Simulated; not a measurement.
## MoW₃ and its competing phases

Method: DFT PBE, scalar-relativistic, plane waves, PAW. Settings: cutoff 420 eV, Γ-centred meshes spaced at most about 0.3 Å⁻¹, and about 0.25 Å⁻¹ or finer for metals (2π included), Gaussian smearing. No spin polarisation.

The zero of energy is the elements' standard structures at the same level; no fitted shifts are applied.

Temperature and zero-point effects are left out. For metals, differences of a few meV/atom aren't resolved. Spin–orbit coupling, which can matter for W, is left out.

The competitors are the elements and 1 reference phase of this chemical system (from databases or known types: MoW), relaxed at the same level; other known phases may be missing.

The candidate was reached from: Rb3Bi type (Fm-3m).

```
Mo W
1.0
     0.00000    3.17801    3.17801
     3.17801    0.00000    3.17801
     3.17801    3.17801    0.00000
Mo W
1 3
Direct
  0.00000 0.00000 0.00000
  0.75000 0.75000 0.75000
  0.50000 0.50000 0.50000
  0.25000 0.25000 0.25000
```

Task: Where does it stand against these competitors?

Result: Too close to call. Its formation energy is -0.004 eV/atom. The lowest competing mixture at this composition is this:

| phase | space group | source | share of atoms | ΔE_f (eV/atom) |
| --- | --- | --- | --- | --- |
| W | - | element | 0.5000 | 0.000 |
| MoW | Cmmm (No. 65) | Materials Project | 0.5000 | -0.002 |

The mixture lies at -0.001 eV/atom, and the candidate lies level with it within the noise. The candidate matches no cell in the subsets of the Crystallography Open Database and the Materials Project at hand. Checks: no imaginary mode on a 2×2×2 q mesh. It has the BiF3 (D0_3) type.
